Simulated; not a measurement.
Input:

Input:
```yaml
crystal:
  lattice:
    - [-2.71552, 4.168055, 3.106985]
    - [2.71552, -4.168055, 3.106985]
    - [2.71552, 4.168055, -3.106985]
  atoms:
    - { symbol: Zr, position: [0.25, 0.25, 0.0] }
    - { symbol: Zr, position: [0.75, 0.75, 0.0] }
    - { symbol: Zr, position: [0.32272, 0.07833, 0.40105] }
    - { symbol: Zr, position: [0.67728, 0.92167, 0.59895] }
    - { symbol: Zr, position: [0.17728, 0.57833, 0.75561] }
    - { symbol: Zr, position: [0.82272, 0.42167, 0.24439] }
kpoints:
  mp_grid: { grid: [10, 10, 10] }
hamiltonian:
  xc: r2scan
  pseudopotentials: { kind: paw }
scf:
  occupations: { method: gaussian, width: 0.1 }
relax:
  f_tol: 0.01
  max_steps: 60
  cell: { stress_tol: 0.008 }
output: { eigenvalues: true }
```

Output (shortened):

```
Pseudopotential: Zr, paw, valence charge 12
Functional definition: r2SCAN
Crystal: 6 atoms, lattice volume = 140.665 Å³
Basis set: ecut = 500 eV, 3549 PW (Γ), exchange–correlation on 180×180×180 points (64 copies of the dense FFT grid, shifted against one another)
Bands: 44, of which v1, the nominal top of the filled ones, is band 36 counted from 1 (35 counted from 0)
Symmetry: 8 space group operations
Space group: Ibam (ITA 72), of the structure as read, at distance tolerance 5.2e-5 Å
k-points: 171 of 1000
SCF 1 converged in 7 iterations: F = -25170.109548 eV  dr2 = 5.11e-8
relax step   1: F+E_penalty+E_count = -25170.10954787 eV  Δ(F+E_penalty+E_count) = +0.000e0 eV  max|allowed force component| = 2.111e-2 eV/Å  Δτ_max = 0.0000 Å  P = +0.016 GPa  Ω = 140.665 Å³  (7 SCF iters, dr2 threshold 1.00e-7 eV, accepted)
Crystal: 6 atoms, lattice volume = 140.751 Å³
SCF 2 converged in 6 iterations: F = -25170.109943 eV  dr2 = 7.03e-9
relax step   2: F+E_penalty+E_count = -25170.10994257 eV  Δ(F+E_penalty+E_count) = -3.947e-4 eV  max|allowed force component| = 6.949e-3 eV/Å  Δτ_max = 0.0111 Å  P =  0.000 GPa  Ω = 140.751 Å³  energy of the carried Pulay correction = -4.738e-5 eV  (6 SCF …
Crystal: 6 atoms, lattice volume = 140.762 Å³
SCF 3 converged in 5 iterations: F = -25170.110179 eV  dr2 = 1.53e-8
relax step   3: F+E_penalty+E_count = -25170.11017874 eV  Δ(F+E_penalty+E_count) = -2.362e-4 eV  max|allowed force component| = 5.634e-3 eV/Å  Δτ_max = 0.0015 Å  P = +0.005 GPa  Ω = 140.762 Å³  energy of the carried Pulay correction = -5.359e-5 eV  (5 SCF …
Crystal: 6 atoms, lattice volume = 140.811 Å³
Basis set: ecut = 500 eV, 3565 PW (Γ), exchange–correlation on 180×180×180 points (64 copies of the dense FFT grid, shifted against one another)
SCF 4 converged in 6 iterations: F = -25170.110381 eV  dr2 = 7.90e-9
relax step   4: F+E_penalty+E_count = -25170.11038137 eV  Δ(F+E_penalty+E_count) = -2.026e-4 eV  max|allowed force component| = 1.163e-2 eV/Å  Δτ_max = 0.0073 Å  P = +0.000 GPa  Ω = 140.811 Å³  energy of the carried Pulay correction = -8.026e-5 eV  (6 SCF …
Crystal: 6 atoms, lattice volume = 140.824 Å³
SCF 5 converged in 6 iterations: F = -25170.110397 eV  dr2 = 7.39e-10
relax step   5: F+E_penalty+E_count = -25170.11039731 eV  Δ(F+E_penalty+E_count) = -1.593e-5 eV  max|allowed force component| = 6.788e-3 eV/Å  Δτ_max = 0.0017 Å  P = -0.002 GPa  Ω = 140.824 Å³  energy of the carried Pulay correction = -8.764e-5 eV  (6 SCF …
Crystal: 6 atoms, lattice volume = 140.817 Å³
SCF 6 converged in 6 iterations: F = -25170.110409 eV  dr2 = 2.86e-11
relax step   6: F+E_penalty+E_count = -25170.11040934 eV  Δ(F+E_penalty+E_count) = -1.204e-5 eV  max|allowed force component| = 5.020e-5 eV/Å  Δτ_max = 0.0006 Å  P = -0.002 GPa  Ω = 140.817 Å³  energy of the carried Pulay correction = -8.353e-5 eV  (6 SCF …
Crystal: 6 atoms, lattice volume = 140.817 Å³
SCF 7 converged in 6 iterations: F = -25170.110496 eV  dr2 = 1.03e-12
relax step   7: F+E_penalty+E_count = -25170.11049620 eV  Δ(F+E_penalty+E_count) = -8.686e-5 eV  max|allowed force component| = 5.974e-5 eV/Å  Δτ_max = 0.0000 Å  P = -0.003 GPa  Ω = 140.817 Å³  stress off target by 3.94e-3 GPa  SCF on the basis re-selected at …
SCF converged after 6 iterations
Stability not checked: this state was not tested for a lower state beside it, because too few of the mixer's solves of this state at the end of the SCF gave a …
Free energy (F): -25170.110496 eV
Harris-Foulkes:  -25170.110496 eV  (|F-HF|=3.64e-12)
Internal energy: -25170.080157 eV  (E = F + TS)
E sigma→0 (E₀):  -25170.095326 eV
Entropy (-TS):   -0.030340 eV (-5.057 meV/atom)
Fermi energy:    13.699504 eV
--- Per-component energies (eV) ---
  E_band       = -652.685616
  E_kinetic    = 1990.765107
  E_local      = -3834.861566  (includes V_loc(G=0)·N_el)
  E_nonlocal   = 480.658541
  E_hartree    = 1192.585428
  E_xc         = -931.111058
  E_vxc        = -1262.087919  (∫ρ·V_xc dr)
  E_paw        = -17826.532451  (= ΣΔE_a)
  E_vpaw       = -486.798779  (= ΣTr[D̂ρ^β])
  E_aug_tail   = 0.000059  (compensation charges beyond the density's cutoff)
  E_vtau       = 74.468080  (kinetic-family band-sum trace: ∫τ·v_τ [+ j·A + Jᵃ·Aᵃ] dr)
  E_ewald      = -6240.595767
  E_core_change = -0.988450  (= ΣΔE_core)
  E_smearing   = -0.030340  (= −TS)
  E_closure    = 0.000000  (closes the sum)
  Σ components = -25170.110496   (vs F -25170.110496, Δ=0.00e0)
--- Forces (eV/Å), atoms counted from 1 ---
  atom   1  Zr     0.00000000     0.00000000     0.00000000
  atom   2  Zr     0.00000000     0.00000000     0.00000000
  atom   3  Zr    -0.00000166     0.00005974     0.00000000
  atom   4  Zr     0.00000166    -0.00005974     0.00000000
  atom   5  Zr    -0.00000166    -0.00005974     0.00000000
  atom   6  Zr     0.00000166     0.00005974     0.00000000
  max |Σ_I F_I| component: 0.00e0 eV/Å
--- Stress (GPa, compression-positive) ---
       -0.002887       0.000000       0.000000
        0.000000      -0.003940       0.000000
        0.000000       0.000000      -0.000700
  P = ⅓ Tr σ = -0.0025 GPa (-0.025 kbar)
--- Band table (eV; the first three rows and the last of 171) ---
  k-point 0: bands = ["-36.7263", "-36.5855", "-36.5181", "-36.5179", "-36.4894", "-36.4678", "-14.5663", "-14.5141", "-14.4105", "-14.3496", "-14.2386", "-14.1860", "-14.1038", "-14.0705", "-13.9849", "-13.8055", "-13.7368", "-13.7208", "-13.6285", …
  k-point 1: bands = ["-36.7209", "-36.5853", "-36.5224", "-36.5190", "-36.4898", "-36.4678", "-14.5759", "-14.5121", "-14.4013", "-14.3269", "-14.2752", "-14.1325", "-14.1018", "-14.0678", "-13.9495", "-13.8025", "-13.8009", "-13.7019", "-13.6336", …
  k-point 2: bands = ["-36.7053", "-36.5844", "-36.5351", "-36.5240", "-36.4892", "-36.4679", "-14.5811", "-14.5110", "-14.3790", "-14.3497", "-14.2081", "-14.1407", "-14.0542", "-14.0143", "-13.8972", "-13.8813", "-13.7941", "-13.7115", "-13.6498", …
  k-point 170: bands = ["-36.6355", "-36.6239", "-36.5586", "-36.5411", "-36.4801", "-36.4682", "-14.5335", "-14.3377", "-14.2961", "-14.2582", "-14.1839", "-14.1659", "-14.0858", "-14.0524", "-13.9359", "-13.8442", "-13.8085", "-13.7269", "-13.7014", …
--- Relaxed structure (6 steps of the walk, 6 accepted, 1 SCFs on fresh bases) ---
  F+E_penalty+E_count = -25170.11049620 eV   max|allowed force component| = 5.974e-5 eV/Å   (the final SCF, on the basis selected at the relaxed cell)
  cell:  # Å, volume = 140.8169 Å³
    - [-2.7308332284307326, 4.150063260869567, 3.106311564791783]
    - [2.7308332284307326, -4.150063260869567, 3.106311564791783]
    - [2.7308332284307326, 4.150063260869567, -3.106311564791783]
  atoms:
    - { symbol: Zr, position: [0.25, 0.25, 0.0] }
    - { symbol: Zr, position: [0.75, 0.75, 0.0] }
    - { symbol: Zr, position: [0.3225248340618856, 0.08173476566318137, 0.404259599725067] }
    - { symbol: Zr, position: [0.6774751659381144, 0.9182652343368187, 0.5957404002749328] }
    - { symbol: Zr, position: [0.17747516593811416, 0.5817347656631813, 0.7592099316012955] }
    - { symbol: Zr, position: [0.8225248340618856, 0.41826523433681856, 0.2407900683987041] }
```

Cost: about 11 core-minutes (a rough figure) on shared cores.

The workflow started from a Materials Project entry (that database holds measured and hypothetical structures alike); the Crystallography Open Database copy checked does not list it. It is not the phase usual at ambient conditions (space group No. 194). Symmetry was held in the r²SCAN relaxation; its stability against distortions is not shown here. The run is not spin-polarised. Scalar-relativistic: spin–orbit coupling is off unless named, which matters more the heavier the elements.

Potentials: the later of the program's two PAW sets.

The program is a plane-wave DFT code.
